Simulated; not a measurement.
An unnamed-code run. Input:

Unnamed-code input:
```yaml
crystal:
  lattice:
    - [0.0, 1.9548863342, 1.9548863342]
    - [1.9548863342, 0.0, 1.9548863342]
    - [1.9548863342, 1.9548863342, 0.0]
  atoms:
    - { symbol: Pd, position: [0.0, 0.0, 0.0] }
kpoints:
  mp_grid: { grid: [18, 18, 18] }
hamiltonian:
  xc: r2scan
  pseudopotentials: { kind: paw }
scf:
  occupations: { method: gaussian, width: 0.1 }
relax:
  f_tol: 0.01
  max_steps: 60
  cell: { stress_tol: 0.015 }
output: { eigenvalues: true }
```

Output (shortened):

```
Relaxation: its limit of steps is 60 (relax.max_steps)
Pseudopotentials: kind: paw
Pseudopotential: Pd, paw, valence charge 18
Functional definition: r2SCAN
Crystal: 1 atoms, lattice volume = 14.942 Å³
Basis set: ecut = 500 eV, 339 PW (Γ), exchange–correlation on 96×96×96 points (64 copies of the dense FFT grid, shifted against one another)
Bands: 13, of which v1, the nominal top of the filled ones, is band 9 counted from 1 (8 counted from 0)
Symmetry: 48 space group operations
Space group: Fm-3m (ITA 225), of the structure as read, at distance tolerance 2.5e-5 Å
k-points: 195 of 5832
PAW frozen core: Pd, regenerated for the run's functional
Initial wavefunctions: pseudopotential atomic-orbital guess
Eigensolver: davidson
Functional: x = r2scan, c = r2scan; τ floored in thin density (d = 2e-4 eV/Å³)
SCF iter   1: F=—  HF=-6985.737114 eV  |F-HF|=—  |Δ(HF+E_count)|=         —  Δρ=2.05e-2  dr2=4.54e-2  dr2_τ=9.63e-3  ethr=1.77e-3  ⟨swp⟩=5.2  Hψ=14937  notcnv=0
all-band conjugate gradients solve this SCF's bands
preconditioner: auto → none
SCF iter   2: F=—  HF=-6985.744193 eV  |F-HF|=—  |Δ(HF+E_count)|=   7.08e-3  Δρ=9.13e-3  dr2=4.25e-3  dr2_τ=1.06e-3  ethr=2.52e-4  ⟨swp⟩=1.9  Hψ=4433  notcnv=0
SCF iter   3: F=—  HF=-6985.745902 eV  |F-HF|=—  |Δ(HF+E_count)|=   1.71e-3  Δρ=4.43e-3  dr2=2.62e-3  dr2_τ=1.34e-4  ethr=2.36e-5  ⟨swp⟩=2.0  Hψ=4195  notcnv=0
SCF iter   4: F=—  HF=-6985.745510 eV  |F-HF|=—  |Δ(HF+E_count)|=   3.91e-4  Δρ=9.77e-4  dr2=1.45e-4  dr2_τ=4.00e-6  ethr=1.46e-5  ⟨swp⟩=2.1  Hψ=3339  notcnv=0
SCF iter   5: F=—  HF=-6985.745523 eV  |F-HF|=—  |Δ(HF+E_count)|=   1.22e-5  Δρ=3.65e-4  dr2=1.63e-5  dr2_τ=9.66e-7  ethr=8.07e-7  ⟨swp⟩=2.1  Hψ=3695  notcnv=0
SCF iter   6: F=—  HF=-6985.745525 eV  |F-HF|=—  |Δ(HF+E_count)|=   1.90e-6  Δρ=1.44e-4  dr2=2.73e-6  dr2_τ=1.03e-7  ethr=9.07e-8  ⟨swp⟩=1.3  Hψ=2825  notcnv=0
SCF iter   7: F=—  HF=-6985.745524 eV  |F-HF|=—  |Δ(HF+E_count)|=   5.35e-7  Δρ=4.22e-5  dr2=2.45e-7  dr2_τ=7.34e-9  ethr=1.52e-8  ⟨swp⟩=2.1  Hψ=3617  notcnv=0
SCF iter   8: F=-6985.745524 eV  HF=-6985.745524 eV  |F-HF|=1.21e-8  |Δ(HF+E_count)|=   4.34e-8  Δρ=1.17e-5  dr2=1.80e-8  dr2_τ=6.41e-10  ethr=5.56e-10  ⟨swp⟩=4.2  Hψ=8164  notcnv=0
SCF 1 converged in 8 iterations: F = -6985.745524 eV  dr2 = 1.80e-8
relax step   1: F+E_penalty+E_count = -6985.74552400 eV  Δ(F+E_penalty+E_count) = +0.000e0 eV  max|allowed force component| = 0.000e0 eV/Å  Δτ_max = 0.0000 Å  P = -0.352 GPa  Ω = 14.942 Å³  (8 SCF iters, dr2 threshold 1.00e-7 eV, accepted)
density extrapolation: transplant  |δρ|_rms = 6.211e-2 e/Å³  SAD shift = 6.004e-3 e/Å³
Crystal: 1 atoms, lattice volume = 14.892 Å³
Initial density: handed on by an earlier stage of this run
Initial wavefunctions: those handed on with the density
iter 1 solved again at ethr=3.43e-7 eV; its pass at ethr=3.10e-3 eV (dr2=6.17e-5 eV) is discarded
SCF iter   1: F=—  HF=-6985.745276 eV  |F-HF|=—  |Δ(HF+E_count)|=         —  Δρ=6.69e-4  dr2=6.84e-5  dr2_τ=2.41e-4  ethr=3.43e-7  ⟨swp⟩=2.3  Hψ=16331  notcnv=0
preconditioner: auto → none
SCF iter   2: F=—  HF=-6985.745643 eV  |F-HF|=—  |Δ(HF+E_count)|=   3.67e-4  Δρ=7.01e-4  dr2=6.07e-5  dr2_τ=5.61e-6  ethr=3.43e-7  ⟨swp⟩=2.1  Hψ=3891  notcnv=0
SCF iter   3: F=—  HF=-6985.745626 eV  |F-HF|=—  |Δ(HF+E_count)|=   1.68e-5  Δρ=2.17e-4  dr2=4.73e-6  dr2_τ=3.57e-7  ethr=3.37e-7  ⟨swp⟩=2.3  Hψ=3511  notcnv=0
SCF iter   4: F=—  HF=-6985.745626 eV  |F-HF|=—  |Δ(HF+E_count)|=   5.46e-7  Δρ=1.02e-4  dr2=1.55e-6  dr2_τ=5.79e-8  ethr=2.63e-8  ⟨swp⟩=2.1  Hψ=3940  notcnv=0
SCF iter   5: F=—  HF=-6985.745625 eV  |F-HF|=—  |Δ(HF+E_count)|=   2.56e-7  Δρ=5.57e-5  dr2=4.57e-7  dr2_τ=1.19e-8  ethr=8.59e-9  ⟨swp⟩=1.0  Hψ=2535  notcnv=0
SCF iter   6: F=—  HF=-6985.745625 eV  |F-HF|=—  |Δ(HF+E_count)|=   6.83e-8  Δρ=3.11e-5  dr2=1.42e-7  dr2_τ=4.43e-9  ethr=2.54e-9  ⟨swp⟩=1.0  Hψ=2535  notcnv=0
SCF iter   7: F=-6985.745625 eV  HF=-6985.745625 eV  |F-HF|=2.43e-8  |Δ(HF+E_count)|=   2.44e-8  Δρ=1.55e-5  dr2=3.49e-8  dr2_τ=1.21e-9  ethr=5.56e-10  ⟨swp⟩=3.7  Hψ=7037  notcnv=0
SCF 2 converged in 7 iterations: F = -6985.745625 eV  dr2 = 3.49e-8
relax step   2: F+E_penalty+E_count = -6985.74562526 eV  Δ(F+E_penalty+E_count) = -1.013e-4 eV  max|allowed force component| = 0.000e0 eV/Å  Δτ_max = 0.0000 Å  P = +0.268 GPa  Ω = 14.892 Å³  energy of the carried Pulay correction = +8.787e-5 eV  (7 SCF iters, dr2 threshold 1.00e-7 eV, accepted)
density extrapolation: transplant  |δρ|_rms = 6.228e-2 e/Å³  SAD shift = 2.593e-3 e/Å³
Crystal: 1 atoms, lattice volume = 14.913 Å³
iter 1 solved again at ethr=5.51e-8 eV; its pass at ethr=3.10e-3 eV (dr2=9.92e-6 eV) is discarded
SCF iter   1: F=—  HF=-6985.745539 eV  |F-HF|=—  |Δ(HF+E_count)|=         —  Δρ=2.70e-4  dr2=1.12e-5  dr2_τ=4.55e-5  ethr=5.51e-8  ⟨swp⟩=2.7  Hψ=16468  notcnv=0
preconditioner: auto → none
SCF iter   2: F=—  HF=-6985.745608 eV  |F-HF|=—  |Δ(HF+E_count)|=   6.90e-5  Δρ=2.97e-4  dr2=1.10e-5  dr2_τ=9.81e-7  ethr=5.51e-8  ⟨swp⟩=2.1  Hψ=3921  notcnv=0
SCF iter   3: F=—  HF=-6985.745605 eV  |F-HF|=—  |Δ(HF+E_count)|=   3.00e-6  Δρ=9.68e-5  dr2=9.68e-7  dr2_τ=7.06e-8  ethr=5.51e-8  ⟨swp⟩=2.4  Hψ=3577  notcnv=0
SCF iter   4: F=—  HF=-6985.745605 eV  |F-HF|=—  |Δ(HF+E_count)|=   1.21e-7  Δρ=4.53e-5  dr2=3.07e-7  dr2_τ=1.13e-8  ethr=5.38e-9  ⟨swp⟩=2.2  Hψ=3942  notcnv=0
SCF iter   5: F=-6985.745605 eV  HF=-6985.745605 eV  |F-HF|=6.40e-8  |Δ(HF+E_count)|=   5.08e-8  Δρ=2.51e-5  dr2=9.34e-8  dr2_τ=2.43e-9  ethr=5.56e-10  ⟨swp⟩=3.6  Hψ=7104  notcnv=0
SCF 3 converged in 5 iterations: F = -6985.745605 eV  dr2 = 9.34e-8
relax step   3: F+E_penalty+E_count = -6985.74560504 eV  Δ(F+E_penalty+E_count) = +2.022e-5 eV  max|allowed force component| = 0.000e0 eV/Å  Δτ_max = 0.0000 Å  P = -0.001 GPa  Ω = 14.913 Å³  energy of the carried Pulay correction = +4.994e-5 eV  (5 SCF iters, dr2 threshold 1.00e-7 eV, accepted)
Crystal: 1 atoms, lattice volume = 14.913 Å³
Initial wavefunctions: pseudopotential atomic-orbital guess (no wavefunctions were taken with the density)
iter 1 solved again at ethr=5.46e-8 eV; its pass at ethr=3.10e-3 eV (dr2=9.84e-6 eV) is discarded
SCF iter   1: F=—  HF=-6985.745568 eV  |F-HF|=—  |Δ(HF+E_count)|=         —  Δρ=2.64e-5  dr2=9.71e-8  dr2_τ=7.01e-9  ethr=5.46e-8  ⟨swp⟩=2.2  Hψ=20587  notcnv=0
preconditioner: auto → none
SCF iter   2: F=—  HF=-6985.745566 eV  |F-HF|=—  |Δ(HF+E_count)|=   1.73e-6  Δρ=1.20e-5  dr2=1.43e-8  dr2_τ=4.00e-9  ethr=5.39e-10  ⟨swp⟩=2.3  Hψ=3968  notcnv=0
SCF iter   3: F=—  HF=-6985.745566 eV  |F-HF|=—  |Δ(HF+E_count)|=   3.00e-9  Δρ=3.21e-6  dr2=5.01e-10  dr2_τ=3.08e-10  ethr=7.93e-11  ⟨swp⟩=2.1  Hψ=3517  notcnv=0
SCF iter   4: F=—  HF=-6985.745566 eV  |F-HF|=—  |Δ(HF+E_count)|=  7.31e-10  Δρ=6.72e-7  dr2=6.33e-11  dr2_τ=3.52e-12  ethr=2.78e-12  ⟨swp⟩=2.5  Hψ=4238  notcnv=0
SCF iter   5: F=—  HF=-6985.745566 eV  |F-HF|=—  |Δ(HF+E_count)|=  1.18e-11  Δρ=1.97e-7  dr2=5.60e-12  dr2_τ=1.87e-13  ethr=3.52e-13 (applied; sched 1.00e-12)  ⟨swp⟩=2.3  Hψ=3465  notcnv=0
SCF iter   6: F=-6985.745566 eV  HF=-6985.745566 eV  |F-HF|=2.73e-12  |Δ(HF+E_count)|=  2.73e-12  Δρ=1.59e-8  dr2=3.75e-14  dr2_τ=1.14e-15  ethr=1.00e-12  ⟨swp⟩=4.7  Hψ=8575  notcnv=0
SCF 4 converged in 6 iterations: F = -6985.745566 eV  dr2 = 3.75e-14
relax step   4: F+E_penalty+E_count = -6985.74556647 eV  Δ(F+E_penalty+E_count) = +3.856e-5 eV  max|allowed force component| = 0.000e0 eV/Å  Δτ_max = 0.0000 Å  P = -0.003 GPa  Ω = 14.913 Å³  stress off target by 3.04e-3 GPa  SCF on the basis re-selected at this cell (its energy is not comparable with the rows above)  (6 SCF iters)
basis re-selected at this cell: Δ(F+E_penalty+E_count) = +3.856e-5 eV, ΔP = -0.002 GPa vs the last step
SCF converged after 6 iterations
Free energy (F): -6985.745566 eV
Harris-Foulkes:  -6985.745566 eV  (|F-HF|=2.73e-12)
Internal energy: -6985.734678 eV  (E = F + TS)
E sigma→0 (E₀):  -6985.740122 eV
Entropy (-TS):   -0.010888 eV (-10.888 meV/atom)
Fermi energy:    19.298151 eV
--- Per-component energies (eV) ---
  E_band       = -158.970499
  E_kinetic    = 515.266528
  E_local      = -1768.414862  (includes V_loc(G=0)·N_el)
  E_nonlocal   = 217.693605
  E_hartree    = 719.773888
  E_xc         = -160.261557
  E_vxc        = -232.413496  (∫ρ·V_xc dr)
  E_paw        = -3772.088014  (= ΣΔE_a)
  E_vpaw       = -347.732921  (= ΣTr[D̂ρ^β])
  E_aug_tail   = 0.000105  (compensation charges beyond the density's cutoff)
  E_vtau       = 17.082754  (kinetic-family band-sum trace: ∫τ·v_τ [+ j·A + Jᵃ·Aᵃ] dr)
  E_ewald      = -2737.252285
  E_core_change = -0.452087  (= ΣΔE_core)
  E_smearing   = -0.010888  (= −TS)
  E_closure    = 0.000000  (closes the sum)
  Σ components = -6985.745566   (vs F -6985.745566, Δ=0.00e0)
  [band-id]    e_kinetic+e_local+e_nonlocal+2·e_hartree+e_vxc+e_vpaw+e_augmentation_tail+e_vtau = -158.970510   (vs E_band -158.970499, Δ=-1.05e-5)
--- Forces (eV/Å), atoms counted from 1 ---
  atom   1  Pd     0.00000000     0.00000000     0.00000000
  max |Σ_I F_I| component: 0.0 eV/Å
--- Stress (GPa, compression-positive) ---
       -0.003043       0.000000       0.000000
        0.000000      -0.003043       0.000000
        0.000000       0.000000      -0.003043
  P = ⅓ Tr σ = -0.0030 GPa (-0.030 kbar)
  The stress holds the Pulay correction. Without it, at fixed plane waves, as pw.x and ABINIT print it: P = -0.2870 GPa
  The stress includes an estimate of the error left by incomplete SCF convergence (largest component 0.0000 GPa).
--- Band table (eV; the first three rows and the last of 195) ---
  k-point 0: bands = ["-67.1053", "-31.7738", "-31.7738", "-31.7738", "12.2562", "16.4414", "16.4414", "16.4414", "18.0157", "18.0157", "37.0629", "41.9248", "41.9248"]
  k-point 1: bands = ["-67.1036", "-31.7867", "-31.7757", "-31.7757", "12.3721", "16.4013", "16.4811", "16.4811", "17.9967", "17.9967", "37.1835", "41.1935", "42.0563"]
  k-point 2: bands = ["-67.0988", "-31.8234", "-31.7809", "-31.7809", "12.7059", "16.3028", "16.5846", "16.5846", "17.9580", "17.9580", "37.4530", "39.6732", "42.4328"]
  k-point 194: bands = ["-67.0317", "-32.0699", "-32.0286", "-31.9327", "14.9100", "15.5497", "16.3105", "17.9893", "19.6033", "27.8952", "29.4321", "30.1829", "31.4899"]
  band table: 13 of 13 bands, residual norms ≤ 1.0e-3 eV
--- Relaxed structure (3 steps of the walk, 3 accepted, 1 SCFs on fresh bases) ---
  F+E_penalty+E_count = -6985.74556647 eV   max|allowed force component| = 0.000e0 eV/Å   (the final SCF, on the basis selected at the relaxed cell)
to start a new deck from the relaxed geometry:
  cell:  # Å, volume = 14.9133 Å³
    - [0.0, 1.9536567719897517, 1.9536567719897517]
    - [1.9536567719897517, 0.0, 1.9536567719897517]
    - [1.9536567719897517, 1.9536567719897517, 0.0]
  atoms:
    - { symbol: Pd, position: [0.0, 0.0, 0.0] }
```

Cost: around 30 core-seconds (rough) on shared cores.

Symmetry was held in the r²SCAN relaxation. No spin polarisation was allowed. Scalar-relativistic: spin–orbit coupling is off unless named, which matters more the heavier the elements.

Potentials: the later of the program's two PAW sets.

The unnamed code is a plane-wave DFT program.
